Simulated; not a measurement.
With DFT-PBEsol with PAW potentials, Re in the dhcp (α-La type) structure (P6_3/mmc) relaxes to a = 2.751 Å, c = 8.875 Å. Re on 2a has 12 nearest neighbours from 2.73 Å (cuboctahedral); Re on 2c has 12 nearest neighbours from 2.73 Å (anticuboctahedral).

Electronic character: metallic (no gap).

The workflow started from a Materials Project entry (that database holds measured and hypothetical structures alike). Its sites differ from those of the usual phase in this space group: another stacking or structure type. Symmetry was held in the PBEsol relaxation; its stability against distortions is not shown here. No spin polarisation was allowed. Axis ratios of metals converge slowly with the k-mesh, so a and c are less sure than the volume. Scalar-relativistic: spin–orbit coupling is off unless named, which matters more the heavier the elements.

Potentials: the earlier of the program's two PAW sets. The files were generated under PBE; for other functionals the program regenerates the frozen cores, and for LDA and PBEsol the local potential too.
